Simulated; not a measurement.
PbI$_{2}$:
```
CELL_PARAMETERS angstrom
      4.59404     0.00000     0.00000
     -2.29702     3.97855     0.00000
      0.00000     0.00000     7.12778
ATOMIC_POSITIONS crystal
  Pb 0.00000 0.00000 0.00000
  I  0.33333 0.66667 0.26242
  I  0.66667 0.33333 0.73758
```

Plane-wave PAW r²SCAN+D4 gives a gap of 2.67 eV without spin–orbit coupling, maximum at A, minimum at A.

**Question.** What happens when spin–orbit coupling is switched on?

**Answer.** The gap decreases by 0.87 eV, to 1.80 eV; maximum at A, minimum at A.

**Question.** Give the electron effective mass with spin–orbit coupling.

**Answer.** 0.25, 0.25, 1.9 mₑ (principal values).

**Question.** Give the hole effective mass with spin–orbit coupling.

**Answer.** 0.69, 0.69, 0.75 mₑ (principal values).

Space group P-3m1 (CdI2 type). The r²SCAN+D4 relaxation kept the symmetry of its start; of distortions, only those at the zone centre were tested.

Potentials: the later of the program's two PAW sets.
